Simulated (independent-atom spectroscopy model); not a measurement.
# EuCuO₂: X-ray fluorescence

Material: EuCuO₂, density 6.331 g/cm³ (from a cell in the Crystallography Open Database). Simulated primary fluorescence of a thick homogeneous sample (Sherman equation, xraylib cascade cross sections); no secondary enhancement or detector response. Only a fixed set of main lines is modelled (Kα, Kβ; from Sc Lℓ, Lη, Lα, Lβ1-4,6,15, Lγ1-3; from Gd Mα and Mβ, which are rough), and Siegbahn partners within 80 eV are merged at their weighted mean. Lines under 1 keV or 0.3 % are left out.

Input settings:

```yaml
task: "xrf"
elements: ["Eu", "Cu", "O"]
counts: [1, 1, 2]
density: 6.331   # g/cm^3
photon_energy: 40.0   # keV
incidence_angle: 45   # deg
take_off_angle: 45   # deg
```

Conditions: 40 keV photons, incidence 45°, take-off 45° from the surface.

| energy (keV) | assignment | relative intensity | depth (μm) |
| --- | --- | --- | --- |
| 5.177 | Eu Lℓ | 1.7 | 4.4 |
| 5.817 | Eu Lη | 1.0 | 5.9 |
| 5.843 | Eu Lα1,2 | 57.1 | 5.9 |
| 6.438 | Eu Lβ4 | 14.0 | 7.6 |
| 6.457 | Eu Lβ1 | 47.7 | 7.6 |
| 6.571 | Eu Lβ3 | 21.2 | 8.0 |
| 6.617 | Eu Lβ6 | 0.74 | 8.1 |
| 6.844 | Eu Lβ2,15 | 14.2 | 8.8 |
| 7.484 | Eu Lγ1 | 5.1 | 4.7 |
| 7.784 | Eu Lγ2,3 | 4.3 | 3.9 |
| 8.041 | Cu Kα1,2 | 100.0 | 4.3 |
| 8.905 | Cu Kβ1,3 | 15.1 | 4.8 |

The depth is the 1/e sampling depth of each line in this geometry.

No peak is listed for O: its lines are not excited, lie outside the range or fall under the cut.
